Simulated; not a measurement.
CdS (rock salt, Fm-3m) at seven volumes, DFT-PBE with PAW potentials, scaled uniformly. One row is withheld.

| V (Å³/atom) | P (GPa) |
|---|---|
| 18.871 | 8.50 |
| 19.493 | 5.17 |
| 20.115 | 2.37 |
| 20.737 | 0.01 |
| 21.360 | -1.98 |
| 21.982 | -3.65 |
| 22.604 | ? |

Fit the shown pressures and predict the withheld one.

P = (3/2)B₀(x^(7/2) − x^(5/2))[1 + (3/4)(B′ − 4)(x − 1)] with x = (V₀/V)^(2/3). Least squares on the six rows gives V₀ = 20.740 Å³/atom, B₀ = 72.0 GPa, B′ = 4.71. At V = 22.604, x = 0.9442 and P = -5.06 GPa. The run itself gave -5.06 GPa.

This is a known high-pressure phase of the composition, computed here at zero pressure and temperature. Symmetry was held in the PBE relaxation; its stability against distortions is not shown here.

Potentials: the later of the program's two PAW sets.
